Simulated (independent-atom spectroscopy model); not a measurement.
Simulated ion backscattering from a thin film (Rutherford cross sections with L'Ecuyer screening, mean atomic weights, no energy loss or resonances); ideal resolution, and atoms about as light as the ion give no peak. Conditions: 2 MeV ⁴He ions, scattering angle 120°.

Problem. Which composition gives this spectrum?

```
energy (keV)  relative intensity
        1300                 7.9
        1655                34.5
        1866               100.0
```

In this model the signal per atom, relative to the largest, is 0.0396 for the peak at 1300, 0.173 for the peak at 1655, 1.00 for the peak at 1866.

A. YbSi₂Cu₂
B. YbSiCu
C. Yb₂Si₂Cu₃
D. Yb₃Si₄Cu₄

Solution. A. Assignments: 1300 Si, 1655 Cu, 1866 Yb. Intensity over signal per atom gives Si 7.9/0.0396 ≈ 200, Cu 34.5/0.173 ≈ 200, Yb 100.0/1.00 ≈ 100, in the ratio 2 : 2 : 1.
